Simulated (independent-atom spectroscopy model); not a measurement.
**Si₂Ni₆B: X-ray fluorescence**

Material: Si₂Ni₆B, density 7.448 g/cm³ (from a cell in the Crystallography Open Database). Simulated primary fluorescence of a thick homogeneous sample (Sherman equation, xraylib cascade cross sections); no secondary enhancement or detector response. Only a fixed set of main lines is modelled (Kα, Kβ; from Sc Lℓ, Lη, Lα, Lβ1-4,6,15, Lγ1-3; from Gd Mα and Mβ, which are rough), and Siegbahn partners within 80 eV are merged at their weighted mean. Lines under 1 keV or 0.3 % are left out.

Conditions: 17.479 keV photons, incidence 45°, take-off 45° from the surface.

```
energy (keV)  assignment  relative intensity  depth (μm)
       7.472    Ni Kα1,2               100.0         9.4
       8.265    Ni Kβ1,3                15.9          11
```

The depth is the 1/e sampling depth of each line in this geometry.

No peak is listed for Si, B: its lines are not excited, lie outside the range or fall under the cut.
